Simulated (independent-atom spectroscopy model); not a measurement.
**Ion backscattering of MnNiTe₂**

Material: MnNiTe₂, density 7.586 g/cm³ (from a DFT-relaxed cell). Simulated ion backscattering from a thin film (Rutherford cross sections with L'Ecuyer screening, mean atomic weights, no energy loss or resonances); ideal resolution, and atoms about as light as the ion give no peak.

Conditions: 2 MeV ⁴He ions, scattering angle 150°.

| energy (keV) | assignment | relative intensity | kinematic factor | cross section (b/sr) |
| --- | --- | --- | --- | --- |
| 1523 | Mn | 11.5 | 0.7615 | 0.918 |
| 1550 | Ni | 14.5 | 0.7750 | 1.15 |
| 1779 | Te | 100.0 | 0.8895 | 3.98 |
